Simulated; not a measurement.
A decomposition energy, worked out: ScF5

Method: DFT PBE, scalar-relativistic, plane waves, PAW. All cells share a 420 eV cutoff and Γ-centred k meshes spaced at most about 0.3 Å⁻¹ (about 0.25 or finer for metals, 2π included). Spin is collinear in cells that carry moments; the others ran without spin or lost their moments.

Formation energies are uncorrected and refer to the elements' standard structures at the same level (F₂ as a molecule).

All energies are static (0 K, no zero-point motion). Weakly bound directions are ill-defined at this level, which has no dispersion term (ScF5 P-62m). The magnetic state reached may not be the lowest.

A trial structure of ScF5 (reached from: Mg5Cu type (P-62m); relaxed: space group P-62m (No. 189), a = 5.993 Å, c = 2.983 Å) has a formation energy of -2.118 eV/atom. At its composition the lowest mixture among the elements and 1 reference phase computed alike (others may be missing) consists of these:

| phase | source | ΔE_f (eV/atom) |
| --- | --- | --- |
| F2 (gas) | element | 0.000 |
| ScF3 (Pm-3m) | Materials Project | -3.968 |

Question: Write the balanced decomposition and find its energy per atom, per formula unit and per mole of formula units.

Answer: Balancing Sc and F gives ScF5 → F2 + ScF3. The left side holds 6 atoms, and the products take 2/6 (F2) and 4/6 (ScF3) of them. The mixture therefore lies at 2/6 × (0.000) + 4/6 × (-3.968) = -2.645 eV/atom. The reaction energy is -2.645 − (-2.118) = -0.527 eV/atom. Times 6 atoms that is -3.162 eV per ScF5, and times 96.485 it is -305 kJ per mole of ScF5. Decomposition is downhill, so the trial structure is unstable against this mixture. Entropy of the gas would favour the products further at finite temperature.
